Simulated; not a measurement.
Starting cell, ZnSnO3 (space group R-3):

```xyz
10
Lattice="2.6280 1.5173 4.6116 -2.6280 1.5173 4.6116 0.0000 -3.0346 4.6116" Properties=species:S:1:pos:R:3 pbc="T T T"
Zn     0.0000     0.0000     5.0430
Zn     0.0000     0.0000     8.7919
Sn     0.0000     0.0000     2.0529
Sn     0.0000     0.0000    11.7819
O     -1.0445    -1.5396     5.7759
O      1.0445     1.5396     8.0590
O      1.8556    -0.1348     5.7759
O     -1.8556     0.1348     8.0590
O     -0.8111     1.6744     5.7759
O      0.8111    -1.6744     8.0590
```

The atoms are displaced by Q × the pattern below (from a DFPT mode at Γ, largest move 1; Q in Å), at fixed cell.

| atom | x | y | z |
|---|---|---|---|
| Zn1 | 0.000 | 0.000 | 0.023 |
| Zn2 | 0.000 | 0.000 | -0.023 |
| Sn3 | 0.000 | 0.000 | 0.023 |
| Sn4 | 0.000 | 0.000 | -0.023 |
| O5 | 0.365 | 0.685 | 0.630 |
| O6 | -0.365 | -0.685 | -0.630 |
| O7 | -0.776 | -0.026 | 0.630 |
| O8 | 0.776 | 0.026 | -0.630 |
| O9 | 0.411 | -0.659 | 0.630 |
| O10 | -0.411 | 0.659 | -0.630 |

These are LDA (plane waves to 420 eV, PAW, scalar-relativistic) values and carry that method's errors. k mesh 8×8×8 (Γ-centred), Fermi-Dirac smearing 0.05 eV. Energies are smeared free energies. This structure of ZnSnO3 comes from the Materials Project and wasn't matched to a measured cell, so whether it has been observed is unchecked. ZnSnO3 was relaxed with its symmetry unable to fall. The zero of ΔE is the undisplaced structure.

| Q (Å) | ΔE (eV/cell) |
|---|---|
| -0.180 | 0.811 |
| -0.120 | 0.364 |
| -0.060 | 0.092 |
| 0.000 | 0.000 |
| 0.060 | 0.095 |
| 0.120 | 0.385 |
| 0.180 | 0.880 |

Question: Which DFPT wavenumber at Γ belongs to this mode?
(A) 234 cm⁻¹
(B) 302 cm⁻¹
(C) 383 cm⁻¹
(D) 458 cm⁻¹

Answer: C, 383 cm⁻¹. The curvature of the scan gives 383 cm⁻¹

(A displaced cell: forces are minus the slopes of the energy, force constants its curvatures, and phonons follow from these.)
